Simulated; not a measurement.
## Calculated Sn-119 Mössbauer parameters for CdS with Sn replacing Cd

Cell: a supercell of CdS (wurtzite type, P6_3mc) built from a COD entry, with all atoms left at the host's positions.

```yaml
crystal:
  lattice:
    - [8.30000, 0.00000, 0.00000]
    - [-4.15000, 7.18801, 0.00000]
    - [0.00000, 0.00000, 13.47400]
  atoms:
    - { symbol: Sn, position: [0.16667, 0.33333, 0.00000] }
    - { symbol: Cd, position: [0.16667, 0.33333, 0.50000] }
    - { symbol: Cd, position: [0.16667, 0.83333, 0.00000] }
    - { symbol: Cd, position: [0.16667, 0.83333, 0.50000] }
    - { symbol: Cd, position: [0.66667, 0.33333, 0.00000] }
    - { symbol: Cd, position: [0.66667, 0.33333, 0.50000] }
    - { symbol: Cd, position: [0.66667, 0.83333, 0.00000] }
    - { symbol: Cd, position: [0.66667, 0.83333, 0.50000] }
    - { symbol: Cd, position: [0.33333, 0.16667, 0.25000] }
    - { symbol: Cd, position: [0.33333, 0.16667, 0.75000] }
    - { symbol: Cd, position: [0.33333, 0.66667, 0.25000] }
    - { symbol: Cd, position: [0.33333, 0.66667, 0.75000] }
    - { symbol: Cd, position: [0.83333, 0.16667, 0.25000] }
    - { symbol: Cd, position: [0.83333, 0.16667, 0.75000] }
    - { symbol: Cd, position: [0.83333, 0.66667, 0.25000] }
    - { symbol: Cd, position: [0.83333, 0.66667, 0.75000] }
    - { symbol: S, position: [0.16667, 0.33333, 0.18750] }
    - { symbol: S, position: [0.16667, 0.33333, 0.68750] }
    - { symbol: S, position: [0.16667, 0.83333, 0.18750] }
    - { symbol: S, position: [0.16667, 0.83333, 0.68750] }
    - { symbol: S, position: [0.66667, 0.33333, 0.18750] }
    - { symbol: S, position: [0.66667, 0.33333, 0.68750] }
    - { symbol: S, position: [0.66667, 0.83333, 0.18750] }
    - { symbol: S, position: [0.66667, 0.83333, 0.68750] }
    - { symbol: S, position: [0.33333, 0.16667, 0.43750] }
    - { symbol: S, position: [0.33333, 0.16667, 0.93750] }
    - { symbol: S, position: [0.33333, 0.66667, 0.43750] }
    - { symbol: S, position: [0.33333, 0.66667, 0.93750] }
    - { symbol: S, position: [0.83333, 0.16667, 0.43750] }
    - { symbol: S, position: [0.83333, 0.16667, 0.93750] }
    - { symbol: S, position: [0.83333, 0.66667, 0.43750] }
    - { symbol: S, position: [0.83333, 0.66667, 0.93750] }
```

Sites (sets of like atoms) are named by element and the number of their first atom in this list.

Computed with an electronic-structure code: DFT, PBE, plane waves and PAW, scalar-relativistic, 420 eV cutoff, Γ-centred 3×3×2 k-points, Fermi–Dirac smearing 0.01 eV.

Isomer shifts (against SnO₂) follow from the electron density at the nucleus, δ = α(ρ − ρ₀), with α = 0.099 mm s⁻¹ a₀³ and ρ₀ = 183191.44 a₀⁻³ from a line fitted to 8 measured compounds at this level of theory (rms miss 0.12 mm/s). ΔE_Q = ½eQV_zz(1 + η²/3)^½ with Q = -0.132 b for the 23.9 keV state.

Q: What would the Sn-119 spectrum's parameters be?

A: 

| site | atoms | first shell | ρ − ρ₀ (a₀⁻³) | δ (mm/s) | ΔE_Q (mm/s) | η |
| --- | --- | --- | --- | --- | --- | --- |
| Sn | 1 | 4 S at 2.53–2.54 Å | 36.3 | 3.58 | 0.01 | 0.00 |

The shift of Sn is typical of Sn(II).

The run isn't spin-polarised, and a state with spin may lie lower. The defect repeats with the cell of 32 atoms, so it feels its images: sites between two images don't show the values beside a lone defect, and zeros or small values of η there can come from the images' arrangement. The defect cell has no gap above 0.1 eV on its mesh, so the values can hang on the smearing and the k-mesh. Without spin–orbit coupling (the program notes it for Sn) the gradients can shift by some per cent, and by up to a factor of two, as the program warns. The neighbours have not yet relaxed around the defect (largest force 1.3 eV/Å), so a real crystal will differ. Shifts outside the range of the fitted compounds (-0.5 to 3.2 mm/s for Sn) are extrapolations.

Timing: a run of the calculation behind this (32 atoms in its input) needed 2 min on 4 threads of Arm Neoverse N1, with a peak memory of 3.9 GiB. The command was `dft run input.yaml --threads 4 --pin off --max-ram 8192MiB --backend cpu --events-out ev --progress --plain --runs-dir out`. The machine was shared, so the time is rough. The program was a development build.
